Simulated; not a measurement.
AcSn in the CuAu-type structure

Computed with an electronic-structure code (plane waves, PAW, 600 eV cutoff): PBE, scalar-relativistic, no spin polarisation, 10×10×8 k-mesh, Gaussian smearing of 0.05 eV. The datasets are the program's generated set soft_2.

Space group P4/mmm (No. 123). a = 3.848 Å, b = 3.848 Å, c = 4.603 Å, α = 90.00°, β = 90.00°, γ = 90.00°
```json
{"atom": "Ac", "site": "1a", "symmetry": "4/mmm", "x": "0.0000", "y": "0.0000", "z": "0.0000"}
{"atom": "Sn", "site": "1d", "symmetry": "4/mmm", "x": "0.5000", "y": "0.5000", "z": "0.5000"}
```

This is a trial structure made by placing the elements on a prototype's sites, so it needn't be the stable form.

The run used a cell of 2 atoms; the mesh refers to it.

| Property | Result |
| --- | --- |
| Volume | 34.08 Å³/atom |
| Band gap | zero (metallic) |
| Density of states at the Fermi level | 0.82 states/(eV·atom) |
| Bader charges | Ac 1.21; Sn -1.21 e |
| f electrons (orthogonalised atomic orbitals) | Ac 0.44 |
| Formation energy from the elements (0 K, uncorrected) | -0.64 eV/atom (from white tin) |
| Bulk modulus (Birch–Murnaghan) | 43 GPa |
| Pressure derivative B0′ | 3.6 |

The calculation's cell holds 35 valence electrons, an odd number. Without magnetic order each band takes two, so one stays part-filled and the crystal must be a metal.

Spin–orbit coupling, which matters for such heavy elements, is left out.

Wall times with 2 atoms in the input, where recorded: PBE fixed-volume relaxation (7 runs), 61 s to 1.9 min each; PBE single point, 1.7 min. They ran on 2 threads (processor not recorded). The times give a sense of scale, and aren't a controlled comparison. The program was a development build.
